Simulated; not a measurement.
TaCu3Te4:
```
TaCu3Te4
1.0
    5.96106     0.00000     0.00000
    0.00000     5.96106     0.00000
    0.00000     0.00000     5.96106
Ta Cu Te
1 3 4
Direct
  0.00000   0.00000   0.00000
  0.00000   0.50000   0.00000
  0.50000   0.00000   0.00000
  0.00000   0.00000   0.50000
  0.25644   0.74356   0.74356
  0.74356   0.74356   0.25644
  0.74356   0.25644   0.74356
  0.25644   0.25644   0.25644
```

Relaxed with r²SCAN. Special points in fractions of this cell's reciprocal vectors: Γ (0.000, 0.000, 0.000); X (0.000, 0.500, 0.000); M (0.500, 0.500, 0.000); R (0.500, 0.500, 0.500).

Q: List the band energies nearest the valence-band maximum at these points for the unnamed program at the r²SCAN level (PAW).

A: In eV from the valence-band maximum; about four levels below and three above (degenerate sets whole), none deeper than 8.9 eV; points with the same levels are listed once.

```tsv
k	below	above
Γ	-1.56 -1.56 -1.56 -0.34 -0.34 -0.34	1.62 1.62 1.83 1.83 1.83
X	-1.54 -1.31 -0.53 -0.53	1.31 1.84 2.15 2.15
M	-1.51 -0.88 -0.88 -0.24	1.63 1.95 2.41
R	-1.61 -1.61 0.00 0.00 0.00	2.17 2.17 2.48 2.48 2.48
```

Space group P-43m. The workflow started from a Materials Project entry (that database holds measured and hypothetical structures alike); the Crystallography Open Database copy checked does not list it. Its standing as an ambient phase is unchecked. The r²SCAN relaxation kept the symmetry of its start; its stability against distortions is not shown here. The run is not spin-polarised. Spin–orbit coupling is left out wherever it is not named.

Potentials: the later of the program's two PAW sets.
